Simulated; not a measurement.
YOF in space group R-3m (No. 166; Y on 6c, O on 6c, F on 6c) under volume change, DFT-HSE06 with PAW potentials, shape and atoms relaxed at each volume.

```
V (Å³/atom)  E − E(relaxed) (meV/atom)  P (GPa)  gap on the k-mesh (eV)
-----------  -------------------------  -------  ----------------------
11.914                            56.0    16.65                    6.83
12.307                            23.4    10.15                    6.77
12.699                             5.5     4.64                    6.71
13.092                             0.0     0.00                    6.65
13.485                             4.8    -3.88                    6.59
13.878                            18.2    -6.92                    6.54
14.270                            37.9    -8.84                    6.53
```

Problem. What does a third-order Birch–Murnaghan fit give for V₀, B₀ and B′?

Solution. V₀ = 13.09 Å³/atom, B₀ = 136 GPa, B′ = 5.8.

Problem. How does the gap respond to volume, on average from the smallest to the largest cell?

Solution. dE_g/d ln V ≈ -1.7 eV (for the gap sampled on this mesh), so compression widens the gap. The slope is steeper than this average near equilibrium and flattens at the largest volumes.

The first step of the workflow began from a Materials Project structure, measured or hypothetical; the Crystallography Open Database files this formula in space group No. 166, but the cells were not matched. Whether it is the stable phase at ambient conditions was not checked. Symmetry was held in the HSE06 relaxation; its stability against distortions is not shown here. The run is not spin-polarised. Scalar-relativistic: spin–orbit coupling is off unless named, which matters more the heavier the elements.

Potentials: the later of the program's two PAW sets.
